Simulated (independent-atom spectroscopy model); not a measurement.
Model calculation of the angle-resolved photoelectron peak ratio of a uniform film on a substrate, with effective attenuation lengths from TPP-2M inelastic mean free paths (nominal band gaps) corrected for elastic scattering by the single-scattering albedo, Dirac-Hartree-Slater cross sections, magic-angle geometry in the dipole approximation. Angles are from the surface normal. Film Pt (19.78 g/cm³) on SiC (3.21 g/cm³), photon energy 9251.7 eV, peaks Pt 3p3/2 (film) and Si 1s (substrate).

Attenuation lengths: 4.61 nm for the film peak in the film, 5.12 nm for the substrate peak in the film and 11.2 nm in the substrate.

**Question.** The model is R = R∞·[1 − exp(−d/(L_f cos θ))]/exp(−d/(L_s cos θ)), with L_f and L_s the lengths of the film and substrate peaks in the film, and R∞ = 3.005 the ratio of the two bulk signals. How thick is the film?

```csv
emission angle (°),film/substrate ratio
0,0.228
10,0.232
20,0.243
30,0.265
40,0.301
45,0.327
50,0.361
55,0.407
```

**Answer.** d = 0.34 nm. At normal emission 1 − exp(−d/L_f) = 0.0711 and exp(−d/L_s) = 0.936, which gives R ≈ 0.228.
